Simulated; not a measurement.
BeTe (wurtzite, P6_3mc) at seven volumes, DFT-PBEsol with PAW potentials, shape and atoms relaxed at each. One row is withheld.

```csv
V (Å³/atom),P (GPa),gap on the k-mesh (eV)
20.017,6.84,1.90
20.677,4.21,1.99
21.337,?,?
21.997,0.00,2.11
22.657,-1.68,2.16
23.317,-3.12,2.21
23.977,-4.36,2.25
```

**Question.** Fit the shown pressures and predict the withheld one.

**Answer.** Third-order Birch–Murnaghan: P = (3/2)B₀(x^(7/2) − x^(5/2))[1 + (3/4)(B′ − 4)(x − 1)] with x = (V₀/V)^(2/3). Least squares on the six rows gives V₀ = 21.996 Å³/atom, B₀ = 60.10 GPa, B′ = 3.99. At V = 21.337, x = 1.0205 and P = 1.94 GPa. The run itself gave 1.95 GPa.

**Question.** Do the same for the gap.

**Answer.** A parabola in y = ln(V/V₀) gives E_g = 2.11 + (1.9)y + (-3)y² eV; at y = -0.0304 that is 2.05 eV. The run gave 2.05 eV.

The first step of the workflow began from a Materials Project structure, measured or hypothetical; the Crystallography Open Database copy checked does not list it. COD files the formula under space group No. 216. Whether it is the stable phase at ambient conditions was not checked. The cell was relaxed with PBEsol under the symmetry of its start; whether a distortion lowers the energy is not shown. Spin–orbit coupling is left out wherever it is not named.

Potentials: the later of the program's two PAW sets.
